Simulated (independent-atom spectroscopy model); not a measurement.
**X-ray reflectivity of B₄C / NiO / LiF / Bi₂Se₃ / SiO₂**

Calculated: specular X-ray reflectivity by Parratt recursion with Névot-Croce roughness and Henke factors; no beam divergence or background; θ is the grazing angle of incidence, not 2θ. Photon energy 8047.8 eV; layers from the top.

| layer | density (g/cm³) | thickness (nm) | roughness of its top (nm) |
| --- | --- | --- | --- |
| B₄C | 2.24 | 36 | 0.14 |
| NiO | 6.22 | 22.4 | 0.6 |
| LiF | 2.53 | 25.3 | 0.49 |
| Bi₂Se₃ | 6.34 | 18 | 0.59 |
| SiO₂ | 2.2 | substrate | 0.51 |

(θ (°), log₁₀ R): (0.060, 0.00), (0.070, 0.00), (0.080, 0.00), (0.090, 0.00), (0.100, 0.00), (0.110, 0.00), (0.120, 0.00), (0.130, 0.00), (0.140, 0.00), (0.150, 0.00), (0.160, 0.00), (0.170, 0.00), (0.180, 0.00), (0.190, 0.00), (0.200, 0.00), (0.210, 0.00), (0.220, -0.01), (0.230, -0.03), (0.240, -0.04), (0.250, -0.02), (0.260, -0.01), (0.270, -0.02), (0.280, -0.03), (0.290, -0.04), (0.300, -0.06), (0.310, -0.07), (0.320, -0.12), (0.330, -0.07), (0.340, -0.08), (0.350, -0.15), (0.360, -0.37), (0.370, -0.97), (0.380, -2.09), (0.390, -2.06), (0.400, -1.79), (0.410, -1.30), (0.420, -1.04), (0.430, -1.11), (0.440, -1.33), (0.450, -1.26), (0.460, -1.14), (0.470, -1.15), (0.480, -1.17), (0.490, -1.21), (0.500, -1.45), (0.510, -2.25), (0.520, -2.30), (0.530, -1.71), (0.540, -1.69), (0.550, -1.94)

The reflectivity stays below one half from 0.36° on. Away from its ends the grid shows 5 minima deeper than 0.02 in log₁₀ R, and log₁₀ R is -1.9 at 0.55°.
